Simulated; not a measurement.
A geometry of AlFe away from equilibrium: step 2 of the relaxation of a relaxed AlFe cell, doubled along one cell vector, shaken by Gaussian noise of σ = 0.08 Å a coordinate. All values below come from PBE (plane waves to 420 eV, PAW, scalar-relativistic). Γ-centred k-mesh 13×13×4 on the run's cell (coarser than for final values), Fermi–Dirac smearing 0.05 eV. The plane waves were selected for a different cell earlier on the path.

```
CELL_PARAMETERS angstrom
      1.31290    -4.59396    -0.09528
      1.34641     4.60360     0.09209
     -0.01009     0.17001     8.21624
ATOMIC_POSITIONS crystal
  Al 0.91491 0.09236 0.36603
  Al 0.90752 0.09248 0.86604
  Al 0.12727 0.95208 0.12695
  Al 0.10418 0.92265 0.62090
  Fe 0.64413 0.33613 0.37255
  Fe 0.66389 0.37355 0.87177
  Fe 0.36572 0.65901 0.12465
  Fe 0.33129 0.63629 0.62283
```
Spin-polarised start, with parallel moments on Fe.

Task: Give the Cartesian forces on all atoms (eV/Å).

Result: 
```tsv
atom	Fx	Fy	Fz
Al1	-0.05	-0.19	0.73
Al2	-0.03	-0.05	0.55
Al3	-0.36	-0.37	-0.59
Al4	-0.08	0.37	0.02
Fe5	0.44	0.24	0.27
Fe6	-0.03	-0.08	0.29
Fe7	-0.10	0.40	-0.69
Fe8	0.22	-0.32	-0.59
```

The path ends in Pm-3m (No. 221) (CsCl type). Spin state reached: ferromagnetic (net 0.35 μB/atom), from parallel starting moments; other spin orders were not run from this start.

Of the parent cell (Cmcm (No. 63)): it is a generated cell of AlFe: the first start was made by placing the elements on the sites of a structure type, and the end was not matched to a known phase here, so it may be hypothetical. Known forms of AlFe include space group No. 221.
